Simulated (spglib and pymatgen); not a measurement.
Space group Pm-3m (No. 221); a = b = c = 4.100 Å, α = β = γ = 90.00°

```
atom  site  symmetry       x       y       z
----  ----  --------  ------  ------  ------
Y       1a      m-3m  0.0000  0.0000  0.0000
Pd      3c    4/mm.m  0.0000  0.5000  0.5000
```

The cell is strained by -3 % along [100]; perpendicular directions and fractional coordinates are kept.

Task: Give the symmetry of the changed crystal and its independent sites.

Result: Tetragonal, point group 4/mmm (order 16, from 48), Pearson symbol tP4. (No energy is implied.) Sites in one of the equivalent settings:

Space group P4/mmm (No. 123); a = 4.100 Å, b = 4.100 Å, c = 3.977 Å, α = 90.00°, β = 90.00°, γ = 90.00°

```json
[
 {"atom": "Y", "site": "1a", "symmetry": "4/mmm", "x": "0.0000", "y": "0.0000", "z": "0.0000"},
 {"atom": "Pd", "site": "2e", "symmetry": "mmm.", "x": "0.0000", "y": "0.5000", "z": "0.5000"},
 {"atom": "Pd", "site": "1c", "symmetry": "4/mmm", "x": "0.5000", "y": "0.5000", "z": "0.0000"}
]
```

The structure is the DFT-relaxed one (GGA, GGA+U or r2SCAN) of Materials Project entry mp-559. (spglib and pymatgen; tolerance 0.01 Å.)
